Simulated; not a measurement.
Screening note. For a tunnel junction or a leaky gate film, the slowest evanescent state at the electrodes' Fermi level sets the resistance.

α-quartz SiO2 serves as the reference. The Fermi level is put at mid-gap. Of the planes computed for each crystal, the one with the slowest decay is listed. Wanted: the thickness for 6 decades of attenuation, and how many decades a 1.5 nm film gains over the reference.

Methods, by column (unnamed code with an older set of its potentials): plane, in the cell as filed, gap, decay constant k, slowest state: r²SCAN, complex band structure, on cells taken as filed or relaxed beforehand.

Whether these are the forms stable at ambient conditions was not checked: K2SnH6O6 (R-3, hR15); LaGaO3 (Pnma, oP20); Na2CO3 (C2/m, mS24); K3NaSe2O8 (P-3m1, hP14); Mg2P2O7 (C2/m, mS22). Cells under pressure at the level used (negative: too large): K2SnH6O6 (R-3, hR15) −4 GPa, LaGaO3 (Pnma, oP20) −5 GPa. Spin–orbit coupling is left out unless named; no shift is given for K2SnH6O6 (R-3, hR15), LaGaO3 (Pnma, oP20), K3NaSe2O8 (P-3m1, hP14).

Working rules: decades per nm = 2k × 10 Å/ln 10 = 8.686 k; thickness = 6/(decades per nm); extra decades of a 1.5 nm film = 1.5 × (row − reference).

| crystal | plane, in the cell as filed | gap on the mesh (eV) | k at mid-gap (1/Å) | planes computed | slowest state | decades per nm | thickness (nm) | decades beyond the reference |
|---|---|---|---|---|---|---|---|---|
| K2SnH6O6 (R-3, hR15) | (101) | 4.28 | 0.374 | 2 | at Γ | ___ | ___ | ___ |
| LaGaO3 (Pnma, oP20) | (010) | 4.02 | 0.385 | 1 | at Γ | 3.344 | 1.79 | −1.4 |
| Na2CO3 (C2/m, mS24) | (110) | 4.91 | 0.496 | 3 | at Γ | ___ | ___ | ___ |
| K3NaSe2O8 (P-3m1, hP14) | (100) | 4.61 | 0.410 | 2 | at Γ | 3.561 | 1.68 | −1.1 |
| Mg2P2O7 (C2/m, mS22) | (100) | 6.39 | 0.441 | 4 | at Γ | 3.831 | 1.57 | −0.7 |
| α-quartz SiO2, reference | (111) | 6.61 | 0.496 | 2 | at Γ | 4.308 | 1.39 | 0.0 |

**Question.** Fill in the missing entries.

**Answer.** 
- Na2CO3 (C2/m, mS24): decades per nm: 8.686 × 0.496 = 4.308; thickness: 6/4.308 = 1.39 nm; decades beyond the reference: 1.5 × (4.308 − 4.308) = 0.0.
- K2SnH6O6 (R-3, hR15): decades per nm: 8.686 × 0.374 = 3.249; thickness: 6/3.249 = 1.85 nm; decades beyond the reference: 1.5 × (3.249 − 4.308) = −1.6.

Ranking by decades per nm, highest first: Na2CO3 (C2/m, mS24) (4.308 ± 0.26) ≈ α-quartz SiO2 (4.308 ± 0.26), Mg2P2O7 (C2/m, mS22) (3.831 ± 0.23) ≈ K3NaSe2O8 (P-3m1, hP14) (3.561 ± 0.21) ≈ LaGaO3 (Pnma, oP20) (3.344 ± 0.20) ≈ K2SnH6O6 (R-3, hR15) (3.249 ± 0.19). The ± follows from allowances picked for this note (decay constant k 6 %), carried to first order and added in quadrature; ≈ joins neighbours closer than their two ± added in quadrature. 0 of the 5 others clearly beat the reference on this figure.

The gaps are the functional's own, as a rule smaller than measured ones, and k shrinks with them; planes not computed could decay more slowly; interface matching and symmetry filtering by the electrodes are not included. Where several phases of a formula are at hand, those over 0.1 eV/atom above the lowest were not drawn (by r²SCAN where it compared them, else by the largest value; a layered or molecular lowest phase counts only with a dispersion term); other phases could lie lower still. Crystals of Pb, Bi, Tl or Hg, those whose gap spin–orbit coupling moves by over 0.3 eV, and those of Te, I or Sb with no such test at hand were not drawn. Values belong to the structures named, which need not be the stable ones; other polymorphs differ. Rows were sampled with a lean to familiar crystals, related or not, whatever their agreement with measurement; tables with many equal figures were not kept. Limits of the draw: gap over 1 eV, no layered crystals, primitive or conventional cells alone; no unfamiliar magnets, and cubic perovskites only if shown or known to be stable. As a rule kept out of such tables: 4f compounds, open-shell compounds run without a Hubbard term, cells found unstable in the tests at hand, cells close to a higher symmetry, and runs set to a pressure or over 12 % in volume from the crystal's fullest run.
